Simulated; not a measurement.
SiO2:
```cif
data_O16Si8
_chemical_formula_sum 'Si8 O16'
_space_group_name_H-M_alt 'Ama2'
_space_group_IT_number 40
_space_group_name_Hall 'A 2 -2a'
_cell_length_a 8.33181
_cell_length_b 8.83273
_cell_length_c 5.00824
_cell_angle_alpha 90.000
_cell_angle_beta 90.000
_cell_angle_gamma 90.000
loop_
_space_group_symop_operation_xyz
  'x, y, z'
  '-x, -y, z'
  '-x+1/2, y, z'
  'x+1/2, -y, z'
  'x, y+1/2, z+1/2'
  '-x, -y+1/2, z+1/2'
  '-x+1/2, y+1/2, z+1/2'
  'x+1/2, -y+1/2, z+1/2'
loop_
_atom_site_label
_atom_site_type_symbol
_atom_site_symmetry_multiplicity
_atom_site_Wyckoff_symbol
_atom_site_fract_x
_atom_site_fract_y
_atom_site_fract_z
_atom_site_occupancy
Si1 Si 8 c 0.06264 0.33533 0.00452 1
O1 O 4 a 0.00000 0.00000 0.60194 1
O2 O 8 c 0.04162 0.21638 0.24767 1
O3 O 4 b 0.75000 0.15769 0.42071 1
```
(The calculation used a cell of 12 atoms; values per cell refer to that cell.)

Relaxed at zero pressure with PBEsol (plane waves, PAW).

Question: The volume is lowered by 9 % and shape and atoms relax at that volume. What pressure results, and how do the axes share the change?

Answer: 2.5 GPa; a -2.4 %, b -2.6 %, c -4.3 %; the energy rises by 10 meV/atom.

Question: The gap sampled on the k-mesh is 5.70 eV before. And after?

Answer: 5.92 eV.

Question: Give the new structure.

Answer: 
Space group Ama2 (No. 40); a = 8.1335 Å, b = 8.6019 Å, c = 4.7939 Å, α = 90.00°, β = 90.00°, γ = 90.00°

```json
[
 {"atom": "Si", "site": "8c", "symmetry": "1", "x": "0.0631", "y": "0.3371", "z": "0.0046"},
 {"atom": "O", "site": "4a", "symmetry": "..2", "x": "0.0000", "y": "0.0000", "z": "0.6369"},
 {"atom": "O", "site": "8c", "symmetry": "1", "x": "0.0551", "y": "0.2052", "z": "0.2443"},
 {"atom": "O", "site": "4b", "symmetry": "m..", "x": "0.7500", "y": "0.1499", "z": "0.3923"}
]
```

The phase is kept; no other phase was compared at this pressure.

The first step of the workflow began from a Materials Project structure, measured or hypothetical; the Crystallography Open Database copy checked does not list it. It is not the phase usual at ambient conditions (space group No. 92, 152, 154). The PBEsol relaxation kept the symmetry of its start; whether a distortion lowers the energy is not shown.

Potentials: the later of the program's two PAW sets.
